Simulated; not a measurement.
**Question.** Free-standing sheets of ZrO2, P-4m2 layer and ZrS2, 1T layer are relaxed with r²SCAN+D4 in a plane-wave PAW code, and their levels computed with HSE06. Aligned at the vacuum level, what band offsets and what type of junction result?

**Answer.** ZrO2: VBM -8.62, CBM -2.66 eV; ZrS2: VBM -7.12, CBM -5.07 eV. Valence offset 1.50 eV (ZrS2 higher), conduction offset 2.40 eV (ZrS2 lower): type I (straddling).

Natural alignment of Kohn–Sham levels: no interface dipole, strain or quasiparticle shift.

All cells were relaxed under the symmetry of their starts (and spin orders); stability against distortions was not tested throughout. Rows with no word on spin ran without spin polarisation. Spin–orbit coupling is left out wherever it is not named. Constructed layers (a layer type filled with these elements): ZrO2, P-4m2 layer.

Potentials: the later of the program's two PAW sets.

Edges and masses are those of Kohn–Sham bands, whose gap is no quasiparticle gap.
